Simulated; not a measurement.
With plane-wave PAW r²SCAN, ZnGeN₂ in the orthorhombic phase (Pna2_1; Zn on 4a, Ge on 4a, N on 4a, N on 4a) relaxes to a = 5.447 Å, b = 6.425 Å, c = 5.188 Å. Zn has 4 nearest neighbours from 2.03 Å (tetrahedral); Ge has 4 nearest neighbours from 1.85 Å (tetrahedral); N on 4a has 4 nearest neighbours from 1.86 Å (tetrahedral). Its formation energy from the elements is -0.33 eV/atom, with no fitted shifts.

It is gapped at this level: 2.30 eV (direct). The valence maximum lies at Γ and the conduction minimum at Γ.

The cell was relaxed with r²SCAN under the symmetry of its start. The references are the lowest solids computed at this level, not always the standard phases (solids in place of the gases). Spin–orbit coupling is left out wherever it is not named.

Potentials: the later of the program's two PAW sets.
